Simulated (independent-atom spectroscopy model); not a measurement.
# MgCo₂P₂O₈F₂: calculated X-ray and electron spectroscopy data

Density 3.442 g/cm³ (from a DFT-relaxed cell); formula mass 370 g/mol; mass fractions Mg 6.6 %, Co 31.8 %, P 16.7 %, O 34.6 %, F 10.3 %.

**Photoelectron survey.** Simulated without chemical shifts from Dirac-Slater cross sections, dipole angular factors and TPP-2M paths; analyser transmission is flat. The TPP-2M gap parameter is set to 0, which shortens the paths if the solid is an insulator. The tabulated P 2p energy lies about 5 eV above that of elemental phosphorus, near the values of phosphates. Listed are full shells bound by more than 14 eV, with kinetic energy above 150 eV and area above 1 % of the strongest (a doublet is listed only if both partners pass the cuts on binding and kinetic energy, and then whole if its stronger partner passes 1 %); Auger lines and the 2s levels of N, O and F are left out, and shallow levels are bands in real solids.

Conditions: photon energy 1486.7 eV, 54.7° between source and analyser.

| binding energy (eV) | assignment | relative intensity |
| --- | --- | --- |
| 16.2 | P 3s | 1.3 |
| 49.3 | Mg 2p | 1.9 |
| 58.9 | Co 3p3/2 | 14.8 |
| 59.9 | Co 3p1/2 | 7.6 |
| 88.6 | Mg 2s | 3.3 |
| 101.0 | Co 3s | 9.3 |
| 135.3 | P 2p3/2 | 8.9 |
| 136.2 | P 2p1/2 | 4.5 |
| 189.3 | P 2s | 12.9 |
| 532.0 | O 1s | 100.0 |
| 685.4 | F 1s | 33.3 |
| 778.1 | Co 2p3/2 | 84.2 |
| 793.2 | Co 2p1/2 | 42.9 |
| 925.1 | Co 2s | 28.6 |
| 1303.0 | Mg 1s | 16.8 |

**Core-loss edges.** Calculated core-loss signals from Born partial cross sections, each subshell integrated from its own tabulated edge; fine structure, white lines and giant resonances are missing. The tabulated P 2p energy lies about 5 eV above that of elemental phosphorus, near the values of phosphates. Listed are K, p, d and f edges from 35 to 3200 eV; where a pair is split by more than 0.35 of the window only the lower edge is given, and overlap of windows is ignored.

Conditions: 100 keV beam, collection semi-angle 10 mrad, window 200 eV.

```tsv
edge (eV)	assignment	relative intensity	cross section (b)
49	Mg L2,3	100.0	274000
59	Co M2,3	34.8	47700
135	P L2,3	67.9	93000
532	O K	6.2	2120
685	F K	0.86	1180
778	Co L2,3	2.1	2820
1303	Mg K	0.074	203
2146	P K	0.029	39.2
```
